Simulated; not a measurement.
The relaxed structure here is a generated cell of FeGe2: the first start was made by placing the elements on the sites of a structure type, and the end was not matched to a known phase here, so it may be hypothetical.

A relaxed structure of FeGe$_{2}$. Space group Fd-3m (No. 227), cubic Laves (MgCu2 type). The numbers are results of r2SCAN (plane waves to 500 eV, PAW, scalar-relativistic), not measurements.

```xyz
6
Lattice="0.0000 3.7400 3.7400 3.7400 0.0000 3.7400 3.7400 3.7400 0.0000" Properties=species:S:1:pos:R:3 pbc="T T T"
Ge     4.6750     4.6750     4.6750
Ge     4.6750     2.8050     2.8050
Ge     2.8050     4.6750     2.8050
Ge     2.8050     2.8050     4.6750
Fe     1.8700     1.8700     1.8700
Fe     0.0000     0.0000     0.0000
```

```json
{
  "volume_per_atom": "17.44 Å³",
  "density": "6.38 g/cm³",
  "band_gap": "zero (metallic)",
  "Density of states at the Fermi level": "about 0.69 states/eV/atom (0.05 eV Fermi–Dirac broadening, 11×11×11 k-mesh)",
  "magnetic_moment": "net 1.06 μB/atom, ferromagnetic",
  "shortest_distances": "Ge–Ge 2.64 Å; Fe–Ge 3.10 Å; Fe–Fe 3.24 Å",
  "k-mesh": "11×11×11"
}
```

Spin state reached: ferromagnetic (net 1.06 μB/atom), from parallel starting moments; other spin orders were not run from this start. r2SCAN tends to overstate moments in metals. The program's look for a lower electronic state was skipped, cut short or left open in this run.

The run could not lose the symmetry of its start, so the end can be a saddle point.

All atoms sit on sites fixed by symmetry, so only the cell could relax.
